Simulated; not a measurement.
Cell and atoms are relaxed with the symmetry kept. Start:

```
Ca Ge Ru
1.0
    -2.13058    2.13058    4.98439
     2.13058   -2.13058    4.98439
     2.13058    2.13058   -4.98439
Ca Ge Ru
1 2 2
Cartesian
  0.0000 0.0000 0.0000
  0.0000 0.0000 3.6513
  0.0000 0.0000 6.3175
  0.0000 2.1306 2.4922
  2.1306 0.0000 2.4922
```

Method: DFT PBE, scalar-relativistic, plane waves, PAW.

Settings: cutoff 420 eV, Γ-centred mesh 12×12×12 on the computed 5-atom cell, Gaussian smearing of 0.10 eV; no spin polarisation.

**Question.** What does it relax to?

**Answer.** The volume rises by 0.34 Å³/atom to 18.44 Å³/atom, and the energy falls by 3.2 meV/atom. Final structure:
```xyz
5
Lattice="-2.1428 2.1428 5.0207 2.1428 -2.1428 5.0207 2.1428 2.1428 -5.0207" Properties=species:S:1:pos:R:3 pbc="T T T"
Ca    0.0000    0.0000    0.0000
Ge    0.0000    0.0000    3.6850
Ge    0.0000    0.0000    6.3563
Ru    0.0000    2.1428    2.5103
Ru    2.1428    0.0000    2.5103
```

A run of the PBE cell relaxation behind this (5 atoms in its input) needed 59 s (wall time) on 2 threads of Intel Xeon Platinum 8581C (Emerald Rapids), with a peak memory of 0.81 GiB. The host was shared with other jobs. The program was a development build.
